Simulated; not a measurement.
C in space group Fd-3m (No. 227; C on 8b, C on 32e) under volume change, DFT-PBE with PAW potentials, shape and atoms relaxed at each volume.

```csv
V (Å³/atom),E − E(relaxed) (meV/atom),P (GPa),gap on the k-mesh (eV)
20.343,55.0,9.43,4.71
21.013,23.3,5.83,4.73
21.684,5.5,2.71,4.74
22.355,0.0,0.01,4.68
23.025,5.0,-2.34,4.62
23.696,19.1,-4.37,4.57
24.367,41.1,-6.12,4.51
```

Question: What does a third-order Birch–Murnaghan fit give for V₀, B₀ and B′?

Answer: V₀ = 22.36 Å³/atom, B₀ = 83.7 GPa, B′ = 3.8.

The start of the workflow was typed in or built on a structure type. It is not diamond, the usual phase in this space group, but an open model network: diamond with a C≡C unit inserted in every C–C bond. Symmetry was held in the PBE relaxation; its stability against distortions is not shown here.

Potentials: the later of the program's two PAW sets.
